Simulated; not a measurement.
GaP with Sb replacing P: gradients before and after relaxing the atoms

Start: a supercell of GaP (zinc blende type, F-43m) built from a COD entry, with all atoms left at the host's positions.

```cif
data_structure
_symmetry_space_group_name_H-M 'P 1'
_symmetry_Int_Tables_number 1
_cell_length_a 11.5623
_cell_length_b 11.5623
_cell_length_c 11.5623
_cell_angle_alpha 60.000
_cell_angle_beta 60.000
_cell_angle_gamma 60.000
_cell_volume 1092.98
loop_
_atom_site_label
_atom_site_type_symbol
_atom_site_fract_x
_atom_site_fract_y
_atom_site_fract_z
_atom_site_occupancy
Ga1 Ga 0.00000 0.00000 0.00000 1
Ga2 Ga 0.00000 0.00000 0.33333 1
Ga3 Ga 0.00000 0.00000 0.66667 1
Ga4 Ga 0.00000 0.33333 0.00000 1
Ga5 Ga 0.00000 0.33333 0.33333 1
Ga6 Ga 0.00000 0.33333 0.66667 1
Ga7 Ga 0.00000 0.66667 0.00000 1
Ga8 Ga 0.00000 0.66667 0.33333 1
Ga9 Ga 0.00000 0.66667 0.66667 1
Ga10 Ga 0.33333 0.00000 0.00000 1
Ga11 Ga 0.33333 0.00000 0.33333 1
Ga12 Ga 0.33333 0.00000 0.66667 1
Ga13 Ga 0.33333 0.33333 0.00000 1
Ga14 Ga 0.33333 0.33333 0.33333 1
Ga15 Ga 0.33333 0.33333 0.66667 1
Ga16 Ga 0.33333 0.66667 0.00000 1
Ga17 Ga 0.33333 0.66667 0.33333 1
Ga18 Ga 0.33333 0.66667 0.66667 1
Ga19 Ga 0.66667 0.00000 0.00000 1
Ga20 Ga 0.66667 0.00000 0.33333 1
Ga21 Ga 0.66667 0.00000 0.66667 1
Ga22 Ga 0.66667 0.33333 0.00000 1
Ga23 Ga 0.66667 0.33333 0.33333 1
Ga24 Ga 0.66667 0.33333 0.66667 1
Ga25 Ga 0.66667 0.66667 0.00000 1
Ga26 Ga 0.66667 0.66667 0.33333 1
Ga27 Ga 0.66667 0.66667 0.66667 1
Sb28 Sb 0.08333 0.08333 0.08333 1
P29 P 0.08333 0.08333 0.41667 1
P30 P 0.08333 0.08333 0.75000 1
P31 P 0.08333 0.41667 0.08333 1
P32 P 0.08333 0.41667 0.41667 1
P33 P 0.08333 0.41667 0.75000 1
P34 P 0.08333 0.75000 0.08333 1
P35 P 0.08333 0.75000 0.41667 1
P36 P 0.08333 0.75000 0.75000 1
P37 P 0.41667 0.08333 0.08333 1
P38 P 0.41667 0.08333 0.41667 1
P39 P 0.41667 0.08333 0.75000 1
P40 P 0.41667 0.41667 0.08333 1
P41 P 0.41667 0.41667 0.41667 1
P42 P 0.41667 0.41667 0.75000 1
P43 P 0.41667 0.75000 0.08333 1
P44 P 0.41667 0.75000 0.41667 1
P45 P 0.41667 0.75000 0.75000 1
P46 P 0.75000 0.08333 0.08333 1
P47 P 0.75000 0.08333 0.41667 1
P48 P 0.75000 0.08333 0.75000 1
P49 P 0.75000 0.41667 0.08333 1
P50 P 0.75000 0.41667 0.41667 1
P51 P 0.75000 0.41667 0.75000 1
P52 P 0.75000 0.75000 0.08333 1
P53 P 0.75000 0.75000 0.41667 1
P54 P 0.75000 0.75000 0.75000 1
```

Sites (sets of like atoms) are named by element and the number of their first atom in this list.

Computed with an electronic-structure code: DFT, PBE, plane waves and PAW, scalar-relativistic, 420 eV cutoff, Γ-centred 2×2×2 k-points, Fermi–Dirac smearing 0.01 eV.

The largest force at the start is 2.8 eV/Å. Relaxing the ions at fixed cell moves them by 0.175 Å at most (atom 2, Ga) and 0.050 Å rms.

```csv
site,atom,moved (Å),first shell before,first shell after,V_zz before (10²¹ V/m²),η before
Ga1,1,0.175,"1 Sb at 2.36 Å, 3 P at 2.36 Å","3 P at 2.34 Å, 1 Sb at 2.54 Å",-3.54,0.00
Ga3,3,0.000,4 P at 2.36 Å,4 P at 2.34–2.36 Å,0.081,0.14
Ga5,5,0.004,4 P at 2.36 Å,4 P at 2.36 Å,-0.023,0.03
Ga18,18,0.002,4 P at 2.36 Å,4 P at 2.36 Å,-0.027,0.00
Sb,28,0.000,4 Ga at 2.36 Å,4 Ga at 2.54 Å,0.00,–
P29,29,0.033,4 Ga at 2.36 Å,4 Ga at 2.34–2.36 Å,-0.23,0.01
P32,32,0.001,4 Ga at 2.36 Å,4 Ga at 2.36 Å,-0.020,0.00
P36,36,0.003,4 Ga at 2.36 Å,4 Ga at 2.36 Å,0.008,0.00
```

Problem. What are V_zz and η after the relaxation?

Solution. 

| site | atom | V_zz after | η after | change of V_zz |
| --- | --- | --- | --- | --- |
| Ga1 | 1 | 0.31 | 0.00 | +3.85 |
| Ga3 | 3 | 0.94 | 0.09 | +0.86 |
| Ga5 | 5 | 0.21 | 0.62 | +0.23 |
| Ga18 | 18 | -0.069 | 0.00 | -0.04 |
| Sb | 28 | 0.00 | – | 0.00 |
| P29 | 29 | -1.03 | 0.21 | -0.80 |
| P32 | 32 | 0.031 | 0.00 | +0.05 |
| P36 | 36 | 0.093 | 0.00 | +0.09 |

The largest change of V_zz along a kept axis is on Ga1, from -3.54 to 0.31. Small gradients that grow severalfold: P29 (-0.23 to -1.03). Where |V_zz| stays above 0.1 and the axes keep their order, η moves most on P29, from 0.01 to 0.21. V_zz changes sign on Ga1 (same axis), Ga5 (axis turned by 23°), P32 (same axis). Other sites with |V_zz| of 0.02 or less aren't listed.

The defect repeats with the cell of 54 atoms, so it feels its images: sites between two images don't show the values beside a lone defect, and zeros or small values of η there can come from the images' arrangement. Without spin–orbit coupling (the program notes it for Sb) the gradients can shift by some per cent, and by up to a factor of two, as the program warns.
Before: The neighbours have not yet relaxed around the defect (largest force 2.8 eV/Å), so a real crystal will differ.
After: The relaxation keeps the site symmetry -43m of the start, so the impurity can't leave its site; a start off the site could end lower.

Of two timed runs behind this (inputs of 54 atoms), the shorter took 42 s of wall time and the longer 98 s, on 4 threads of Arm Neoverse V1. Launch command: `dft run input.yaml --threads 4 --pin off --max-ram 8192MiB --backend cpu --events-out ev --progress --plain --runs-dir out`. The machines were shared, and the program was a development build.
